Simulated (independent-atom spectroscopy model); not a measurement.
Monte Carlo simulation with 6000 electron tracks, free-atom Dirac elastic cross sections and the Joy-Luo stopping power; no straggling, secondaries or channelling. Densities come from database cells, mostly DFT-relaxed, and some compounds are hypothetical. Beam energy 25 keV, normal incidence.

Q: Which material comes closest to a target of 0.27 for backscatter coefficient?
A. Al₉Fe₂ (3.533 g/cm³)
B. LiErSn (7.229 g/cm³)
C. La₂ZnSnO₆ (6.88 g/cm³)
D. Ca₂As (3.088 g/cm³)

A: D. The values are Al₉Fe₂ 0.19; Ca₂As 0.27; La₂ZnSnO₆ 0.36; LiErSn 0.43.

Run times: 4 timed runs behind this (inputs of 6 to 24 atoms) took 1.1 to 1.9 s of wall time each, on one thread of Intel Xeon at 2.6 GHz (Ice Lake). The hosts were shared with other jobs.
